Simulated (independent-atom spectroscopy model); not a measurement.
**X-ray reflectivity of La / VO₂ / Au / BaTiO₃ / GaN**

Model calculation of the specular X-ray reflectivity by Parratt recursion with Névot-Croce roughness and Henke factors; no beam divergence or background; θ is the grazing angle of incidence, not 2θ. Photon energy 8047.8 eV; layers from the top.

| layer | density (g/cm³) | thickness (nm) | roughness of its top (nm) |
| --- | --- | --- | --- |
| La | 5.68 | 18.5 | 0.73 |
| VO₂ | 4.32 | 4.42 | 0.4 |
| Au | 17.98 | 18.5 | 0.77 |
| BaTiO₃ | 5.14 | 5.26 | 0.99 |
| GaN | 6.15 | substrate | 0.81 |

(θ (°), log₁₀ R): (0.070, -0.04), (0.090, -0.05), (0.110, -0.06), (0.130, -0.07), (0.150, -0.08), (0.170, -0.10), (0.190, -0.12), (0.210, -0.14), (0.230, -0.17), (0.250, -0.20), (0.270, -0.25), (0.290, -0.33), (0.310, -0.49), (0.330, -0.86), (0.350, -1.28), (0.370, -0.72), (0.390, -0.58), (0.410, -0.69), (0.430, -0.99), (0.450, -1.11), (0.470, -0.78), (0.490, -0.61), (0.510, -0.61), (0.530, -0.77), (0.550, -1.12), (0.570, -1.64), (0.590, -1.83), (0.610, -1.53), (0.630, -1.31), (0.650, -1.31), (0.670, -1.54), (0.690, -2.00), (0.710, -2.51), (0.730, -2.74), (0.750, -2.77), (0.770, -2.36), (0.790, -2.05), (0.810, -1.96), (0.830, -2.07), (0.850, -2.38)

The reflectivity stays below one half from 0.29° on. Away from its ends the grid shows 4 minima deeper than 0.02 in log₁₀ R, and log₁₀ R is -2.4 at 0.85°.
